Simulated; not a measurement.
Data:

SiSn:
Space group Pm-3m (No. 221); a = 3.4439 Å, b = 3.4439 Å, c = 3.4439 Å, α = 90.00°, β = 90.00°, γ = 90.00°

| atom | site | symmetry | x | y | z |
|---|---|---|---|---|---|
| Sn | 1a | m-3m | 0.0000 | 0.0000 | 0.0000 |
| Si | 1b | m-3m | 0.5000 | 0.5000 | 0.5000 |

This is the PBEsol-relaxed structure.

### Question
All from PBEsol in a plane-wave PAW code, unless another level is named. Predict the bulk modulus (Birch–Murnaghan fit).

### Answer
72.3 GPa.

### Question
What about the highest zone-centre frequency?

### Answer
152 cm⁻¹.

A made-up cell: these elements were put on the sites of a structure type; neither database checked (COD, Materials Project) lists it. Whether it is the stable phase at ambient conditions was not checked. The PBEsol relaxation kept the symmetry of its start. At this level the phase is mechanically unstable. As this level gives no gap, phonon frequencies hold no LO–TO term and depend on the k-mesh and smearing (Fermi–Dirac, 0.1 eV here). Spin–orbit coupling is left out wherever it is not named.

Potentials: the earlier of the program's two PAW sets. The files were generated under PBE; for other functionals the program regenerates the frozen cores, and for LDA and PBEsol the local potential too.
